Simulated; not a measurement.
According to the unnamed program at the PBE level (PAW), LiNbO3 in the trigonal phase (R3c; Li on 6a, Nb on 6a, O on 18b) relaxes to a = 5.190 Å, c = 14.017 Å. Its formation energy from the elements is -2.56 eV/atom, with no fitted shifts.

It is gapped at this level: 3.54 eV (indirect). Gap from PBE with spin–orbit coupling: 3.50 eV. The electron mass is 0.64, 1.0, 8.6 mₑ (principal values).

The bulk modulus is 97.9 GPa.

The cell was relaxed with PBE under the symmetry of its start. No spin polarisation was allowed. The references are the lowest solids computed at this level, not always the standard phases (solids in place of the gases). Scalar-relativistic: spin–orbit coupling is off unless named, which matters more the heavier the elements.

Potentials: the earlier of the program's two PAW sets.
